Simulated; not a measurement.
A starting guess for B:

```yaml
crystal:
  lattice:
    - [-2.31270, 2.31270, 2.31270]
    - [2.31270, -2.31270, 2.31270]
    - [2.31270, 2.31270, -2.31270]
  atoms:
    - { symbol: B, position: [0.00000, 0.25000, 0.50000] }
    - { symbol: B, position: [0.25000, 0.50000, 0.00000] }
    - { symbol: B, position: [0.50000, 0.00000, 0.25000] }
    - { symbol: B, position: [0.25000, 0.25000, 0.25000] }
```

What pressure does the unnamed program at the PBE level (PAW) find here?

2.0 GPa.

Cell and atoms are relaxed under the start's symmetry. What changes?

The volume grows by 1.8 % and the energy changes by -1 meV/atom; space group I4_132. Structure at the end of this first relaxation, on a coarse k-mesh:
```yaml
crystal:
  lattice:
    - [-2.32612, 2.32612, 2.32612]
    - [2.32612, -2.32612, 2.32612]
    - [2.32612, 2.32612, -2.32612]
  atoms:
    - { symbol: B, position: [0.00000, 0.25000, 0.50000] }
    - { symbol: B, position: [0.25000, 0.50000, 0.00000] }
    - { symbol: B, position: [0.50000, 0.00000, 0.25000] }
    - { symbol: B, position: [0.25000, 0.25000, 0.25000] }
```

The start of the workflow was typed in or built on a structure type; neither database checked (COD, Materials Project) lists it. It is not the phase usual at ambient conditions (space group No. 166). Symmetry was held in the PBE relaxation; its stability against distortions is not shown here.

Potentials: the later of the program's two PAW sets.
